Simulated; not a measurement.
Simulated powder pattern, Fe Kα, λ = 1.93735 Å (kinematic, ideal powder, no thermal factors, no anomalous dispersion; the 30 strongest lines at most, above 1 %, up to 2θ = 90°):

| 2θ (°) | d (Å) | I/Imax (%) |
|---|---|---|
| 38.01 | 2.974 | 100 |
| 43.18 | 2.632 | 13 |
| 44.67 | 2.549 | 22 |
| 63.87 | 1.831 | 31 |
| 65.02 | 1.802 | 16 |
| 75.75 | 1.578 | 16 |
| 77.87 | 1.541 | 29 |
| 81.29 | 1.487 | 11 |

The pattern belongs to a structure relaxed with DFT-PBE with PAW potentials.

### Question
Which compound is it?
A. HfO2, P4_2/nmc (Hf on 2a, O on 4d)
B. AlCr2C, P6_3/mmc (Al on 2d, Cr on 4f, C on 2a)
C. Ga, α-Ga
D. InSb, zinc blende

### Answer
A, HfO2, P4_2/nmc (Hf on 2a, O on 4d)

### Question
Give the lattice parameters.

### Answer
a = 3.605 Å, c = 5.265 Å.

This is a known high-temperature phase of the composition, computed here at zero pressure and temperature. The cell was relaxed with PBE under the symmetry of its start; its stability against distortions is not shown here. The run is not spin-polarised. Spin–orbit coupling is left out wherever it is not named.

Potentials: the earlier of the program's two PAW sets.
